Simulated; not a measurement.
SiO2 (rutile, P4_2/mnm) under volume change, DFT-PBE with PAW potentials, shape and atoms relaxed at each volume.

| V (Å³/atom) | E − E(relaxed) (meV/atom) | P (GPa) | gap on the k-mesh (eV) |
|---|---|---|---|
| 7.323 | 64.3 | 31.34 | 6.55 |
| 7.565 | 26.7 | 18.94 | 6.00 |
| 7.806 | 6.2 | 8.57 | 5.49 |
| 8.047 | 0.0 | -0.02 | 5.04 |
| 8.289 | 5.5 | -6.99 | 4.64 |
| 8.530 | 20.3 | -12.43 | 4.30 |
| 8.772 | 42.2 | -16.43 | 4.03 |

Q: What does a third-order Birch–Murnaghan fit give for V₀, B₀ and B′?

A: V₀ = 8.05 Å³/atom, B₀ = 251 GPa, B′ = 6.0.

Q: How does the gap respond to pressure near equilibrium?

A: dE_g/d ln V ≈ -13.9 eV, so dE_g/dP = −(dE_g/d ln V)/B₀ ≈ 55 meV/GPa (for the gap sampled on this mesh).

This is a known high-pressure phase of the composition, computed here at zero temperature, under compression and expansion about its zero-pressure volume. The PBE relaxation kept the symmetry of its start; whether a distortion lowers the energy is not shown.

Potentials: the later of the program's two PAW sets.
